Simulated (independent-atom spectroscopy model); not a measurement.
# Y₂Ti₂O₇: microprobe k-ratios

Material: Y₂Ti₂O₇, density 4.969 g/cm³ (from a DFT-relaxed cell). k-ratios are calculated against notional pure-element standards by Monte Carlo with 8000 tracks; absorption is included, secondary fluorescence is not, and H to Be give no line. Absorption of lines under 1 keV comes from tables that are poor there, so their k-ratios are uncertain by tens of per cent; lines near an edge of the matrix are ill-defined too.

Input settings:

```yaml
task: "epma"
elements: ["Y", "Ti", "O"]
counts: [2, 2, 7]
density: 4.969   # g/cm^3
beam_energy: 20.0   # keV
take_off_angle: 52.5   # deg
```

Beam 20 keV at normal incidence, take-off angle 52.5°.

```
 line  mass share (%)  k-ratio  k / mass fraction  escaping fraction  mean depth (nm)
 Y Lα            46.1    0.408               0.88               0.74              580
Ti Kα            24.8    0.228               0.92               0.91              520
 O Kα            29.0   0.0556               0.19               0.10              630
```

Run: 0.88 s of CPU time on 1 thread of Intel(R) Xeon(R) Processor @ 2.60GHz (shared host), peak memory 0.87 GiB. The time includes the standards where they had not yet been cached.
